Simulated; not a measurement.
Mg₂Ge in space group Pn-3m (No. 224; Mg on 4c, Ge on 2a) under volume change, HSE06 in a plane-wave PAW code, scaled uniformly.

```csv
V (Å³/atom),E − E(relaxed) (meV/atom),P (GPa),gap on the k-mesh (eV)
30.123,?,?,?
31.116,?,?,?
32.110,2.7,0.89,0.33
33.103,0.0,0.00,0.28
34.096,2.4,-0.76,0.22
35.089,9.2,-1.41,0.17
36.082,19.8,-1.98,0.12
```

### Question
Complete the blanks.

### Answer

- 31.116, E − E(relaxed) (meV/atom): 11.3
- 31.116, P (GPa): 1.91
- 31.116, gap on the k-mesh (eV): 0.39
- 30.123, E − E(relaxed) (meV/atom): 26.7
- 30.123, P (GPa): 3.10
- 30.123, gap on the k-mesh (eV): 0.45

### Question
What does a third-order Birch–Murnaghan fit give for V₀, B₀ and B′?

### Answer
V₀ = 33.11 Å³/atom, B₀ = 27.3 GPa, B′ = 4.0.

The cell is a constructed one: a structure type filled with these elements; neither database checked (COD, Materials Project) lists it. COD files the formula under space group No. 225, so this cell is another polymorph or a model. Whether it is the stable phase at ambient conditions was not checked. Symmetry was held in the HSE06 relaxation; its stability against distortions is not shown here. Spin–orbit coupling is left out wherever it is not named.

Potentials: the later of the program's two PAW sets.
